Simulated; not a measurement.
Values for one crystal, relaxed and computed with DFT-r²SCAN+D4 with PAW potentials; other levels are named.

Volume per atom: 8.89 Å³
Band gap: 4.68 eV (indirect)
Pressure derivative B′: 10.3
Smallest direct gap on the standard path: 5.36 eV
Hole effective mass: 0.61, 0.65, 22 mₑ (principal values)
Bulk modulus (Birch–Murnaghan fit): 32.0 GPa
Valence-band maximum: off the standard path, at k = (0.380, 0.315, 0.333) in fractions of the reciprocal vectors

Problem. Which of these materials gives this?
A. BN, Cm (B on 2a, N on 2a)
B. AlN, P4/mmm (Al on 1c, N on 1a)
C. H4BrN, P4/nmm (H on 8i, Br on 2c, N on 2a)
D. TiH8N2F6, P-3m1 (Pearson symbol hP17)

Solution. A, BN, Cm (B on 2a, N on 2a)

The first step of the workflow began from a Materials Project structure, measured or hypothetical; the Crystallography Open Database copy checked does not list it. It is not hexagonal BN (space group No. 194), the layered phase usual at ambient conditions. The cell lies within 0.08 Å of space group R3m, so the lower symmetry may be a remainder of the relaxation. Symmetry was held in the r²SCAN+D4 relaxation; whether a distortion lowers the energy is not shown.

Potentials: the later of the program's two PAW sets.
